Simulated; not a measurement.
Input:

Input:
```yaml
crystal:
  lattice:
    - [2.5321381916, -4.4527630831, 0.0]
    - [2.5321381916, 4.4527630831, 0.0]
    - [0.0, 0.0, 8.3443769264]
  atoms:
    - { symbol: Rb, position: [0.8372030202, 0.1627969798, 0.75] }
    - { symbol: Rb, position: [0.1627969798, 0.8372030202, 0.25] }
kpoints:
  mp_grid: { grid: [9, 9, 5] }
hamiltonian:
  xc: r2scan
  dispersion: d4
  pseudopotentials: { paw: { folder: ./paw }, kind: paw }
scf:
  occupations: { method: gaussian, width: 0.1 }
relax:
  f_tol: 0.01
  max_steps: 60
  cell: { stress_tol: 0.004 }
output: { eigenvalues: true }
```

Output (shortened):

```
Pseudopotential: Rb, paw, valence charge 9
Functional definition: r2SCAN
Crystal: 2 atoms, lattice volume = 188.166 Å³
Basis set: ecut = 500 eV, 4763 PW (Γ), exchange–correlation on 160×160×256 points (64 copies of the dense FFT grid, shifted against one another)
Bands: 13, of which v1, the nominal top of the filled ones, is band 9 counted from 1 (8 counted from 0)
Symmetry: 8 space group operations
Space group: Cmcm (ITA 63), of the structure as read, at distance tolerance 5.7e-5 Å
k-points: 75 of 405
SCF 1 converged in 8 iterations: F = -6556.069488 eV  dr2 = 1.31e-8
relax step   1: F+E_penalty+E_count = -6556.06948796 eV  Δ(F+E_penalty+E_count) = +0.000e0 eV  max|allowed force component| = 1.738e-4 eV/Å  Δτ_max = 0.0000 Å  P = -0.001 GPa  Ω = 188.166 Å³  (8 SCF iters, dr2 threshold 1.00e-7 eV, accepted)
Crystal: 2 atoms, lattice volume = 188.162 Å³
SCF 2 converged in 5 iterations: F = -6556.069622 eV  dr2 = 2.51e-9
relax step   2: F+E_penalty+E_count = -6556.06962205 eV  Δ(F+E_penalty+E_count) = -1.341e-4 eV  max|allowed force component| = 2.320e-4 eV/Å  Δτ_max = 0.0003 Å  P = -0.001 GPa  Ω = 188.162 Å³  energy of the carried Pulay correction = +1.450e-7 eV  (5 SCF …
Crystal: 2 atoms, lattice volume = 188.043 Å³
Basis set: ecut = 500 eV, 4751 PW (Γ), exchange–correlation on 160×160×256 points (64 copies of the dense FFT grid, shifted against one another)
SCF 3 converged in 7 iterations: F = -6556.070457 eV  dr2 = 5.10e-9
relax step   3: F+E_penalty+E_count = -6556.07045703 eV  Δ(F+E_penalty+E_count) = -8.350e-4 eV  max|allowed force component| = 1.102e-3 eV/Å  Δτ_max = 0.0060 Å  P = +0.000 GPa  Ω = 188.043 Å³  energy of the carried Pulay correction = +4.607e-6 eV  (7 SCF …
Crystal: 2 atoms, lattice volume = 188.064 Å³
SCF 4 converged in 7 iterations: F = -6556.070482 eV  dr2 = 1.06e-10
relax step   4: F+E_penalty+E_count = -6556.07048156 eV  Δ(F+E_penalty+E_count) = -2.453e-5 eV  max|allowed force component| = 7.479e-4 eV/Å  Δτ_max = 0.0027 Å  P =  0.000 GPa  Ω = 188.064 Å³  energy of the carried Pulay correction = +3.829e-6 eV  (7 SCF …
Crystal: 2 atoms, lattice volume = 188.058 Å³
Basis set: ecut = 500 eV, 4771 PW (Γ), exchange–correlation on 160×160×256 points (64 copies of the dense FFT grid, shifted against one another)
SCF 5 converged in 7 iterations: F = -6556.070506 eV  dr2 = 8.34e-11
relax step   5: F+E_penalty+E_count = -6556.07050560 eV  Δ(F+E_penalty+E_count) = -2.404e-5 eV  max|allowed force component| = 6.935e-4 eV/Å  Δτ_max = 0.0062 Å  P =  0.000 GPa  Ω = 188.058 Å³  energy of the carried Pulay correction = +3.966e-6 eV  (7 SCF …
Crystal: 2 atoms, lattice volume = 188.046 Å³
Basis set: ecut = 500 eV, 4765 PW (Γ), exchange–correlation on 160×160×256 points (64 copies of the dense FFT grid, shifted against one another)
the search or the solves at the SCF's close seem to have found levels that the self-consistency loop had missed (the run counts 1) …
SCF 6 converged in 10 iterations: F = -6556.070528 eV  dr2 = 1.33e-14
relax step   6: F+E_penalty+E_count = -6556.07052831 eV  Δ(F+E_penalty+E_count) = -2.271e-5 eV  max|allowed force component| = 4.031e-4 eV/Å  Δτ_max = 0.0145 Å  P = +0.000 GPa  Ω = 188.046 Å³  energy of the carried Pulay correction = +4.233e-6 eV  (10 SCF iters, accepted)
Crystal: 2 atoms, lattice volume = 188.048 Å³
the search or the solves at the SCF's close seem to have found levels that the self-consistency loop had missed (the run counts 2) …
SCF 7 converged in 9 iterations: F = -6556.070530 eV  dr2 = 1.98e-14
relax step   7: F+E_penalty+E_count = -6556.07052958 eV  Δ(F+E_penalty+E_count) = -1.274e-6 eV  max|allowed force component| = 2.022e-4 eV/Å  Δτ_max = 0.0034 Å  P = +0.000 GPa  Ω = 188.048 Å³  energy of the carried Pulay correction = +4.147e-6 eV  (9 SCF iters, accepted)
Crystal: 2 atoms, lattice volume = 188.048 Å³
SCF 8 converged in 8 iterations: F = -6556.070522 eV  dr2 = 2.40e-14
relax step   8: F+E_penalty+E_count = -6556.07052167 eV  Δ(F+E_penalty+E_count) = +7.914e-6 eV  max|allowed force component| = 1.988e-4 eV/Å  Δτ_max = 0.0000 Å  P = +0.000 GPa  Ω = 188.048 Å³  stress off target by 1.08e-3 GPa  SCF on the basis re-selected at …
SCF converged after 8 iterations
Free energy (F): -6556.070522 eV
Harris-Foulkes:  -6556.070522 eV  (|F-HF|=1.82e-12)
Internal energy: -6556.066122 eV  (E = F + TS)
E sigma→0 (E₀):  -6556.068322 eV
Entropy (-TS):   -0.004399 eV (-2.200 meV/atom)
Fermi energy:    1.902618 eV
--- Per-component energies (eV) ---
  E_band       = -251.829696
  E_kinetic    = 359.074424
  E_local      = -1435.484211  (includes V_loc(G=0)·N_el)
  E_nonlocal   = 373.767791
  E_hartree    = 399.009858
  E_xc         = -232.632152
  E_vxc        = -279.298515  (∫ρ·V_xc dr)
  E_paw        = -5278.697617  (= ΣΔE_a)
  E_vpaw       = -83.530949  (= ΣTr[D̂ρ^β])
  E_aug_tail   = -0.000018  (compensation charges beyond the density's cutoff)
  E_vtau       = 15.622067  (kinetic-family band-sum trace: ∫τ·v_τ [+ j·A + Jᵃ·Aᵃ] dr)
  E_ewald      = -740.768905
  E_disp       = -0.041437  (pairwise vdW)
  E_core_change = -0.293856  (= ΣΔE_core)
  E_smearing   = -0.004399  (= −TS)
  E_closure    = 0.000000  (closes the sum)
  Σ components = -6556.070522   (vs F -6556.070522, Δ=0.00e0)
--- Forces (eV/Å), atoms counted from 1 ---
  atom   1  Rb     0.00000000     0.00019884     0.00000000
  atom   2  Rb     0.00000000    -0.00019884     0.00000000
  max |Σ_I F_I| component: 0.0 eV/Å
--- Stress (GPa, compression-positive) ---
       -0.001045       0.000000       0.000000
        0.000000       0.001081       0.000000
        0.000000       0.000000       0.000426
  P = ⅓ Tr σ = 0.0002 GPa (0.002 kbar)
--- Band table (eV; the first three rows and the last of 75) ---
  k-point 0: bands = ["-28.2440", "-28.2408", "-11.8026", "-11.7309", "-11.7308", "-11.7206", "-11.7206", "-11.7202", "-0.1792", "2.0775", "2.3603", "5.6883", "5.7535"]
  k-point 1: bands = ["-28.2437", "-28.2411", "-11.7948", "-11.7299", "-11.7298", "-11.7283", "-11.7216", "-11.7216", "-0.0677", "1.4360", "3.0520", "5.3882", "5.7388"]
  k-point 2: bands = ["-28.2429", "-28.2419", "-11.7745", "-11.7491", "-11.7273", "-11.7273", "-11.7242", "-11.7241", "0.2583", "0.7735", "3.8788", "4.6918", "5.7599"]
  k-point 74: bands = ["-28.2400", "-28.2396", "-11.8053", "-11.8009", "-11.7475", "-11.7448", "-11.7394", "-11.7391", "1.9878", "2.3462", "2.8668", "3.1634", "4.4620"]
--- Relaxed structure (7 steps of the walk, 7 accepted, 1 SCFs on fresh bases) ---
  F+E_penalty+E_count = -6556.07052167 eV   max|allowed force component| = 1.988e-4 eV/Å   (the final SCF, on the basis selected at the relaxed cell)
  cell:  # Å, volume = 188.0478 Å³
    - [2.532350742531781, -4.38496567223891, 0.0]
    - [2.532350742531781, 4.38496567223891, 0.0]
    - [0.0, 0.0, 8.467364981078752]
  atoms:
    - { symbol: Rb, position: [0.8334955579143812, 0.16650444208561882, 0.75] }
    - { symbol: Rb, position: [0.16650444208561882, 0.8334955579143812, 0.25] }
```

Cost: roughly 3 core-minutes on shared cores.

The starting cell is an orthorhombically distorted hcp (Cmcm); it relaxes to hcp (Mg type, P6_3/mmc) within a small tolerance. The workflow started from a Materials Project entry (that database holds measured and hypothetical structures alike); the Crystallography Open Database copy checked does not list it. It is not the phase usual at ambient conditions (space group No. 229). The cell was relaxed with r²SCAN+D4 under the symmetry of its start; its stability against distortions is not shown here. The pairwise dispersion correction was not fitted to metals. Point labels and valley counts follow the cell and symmetry of the run, lower than the named group. Scalar-relativistic: spin–orbit coupling is off unless named, which matters more the heavier the elements.

Potentials: the earlier of the program's two PAW sets. The files were generated under PBE; for other functionals the program regenerates the frozen cores, and for LDA and PBEsol the local potential too.

The program is a plane-wave DFT code.
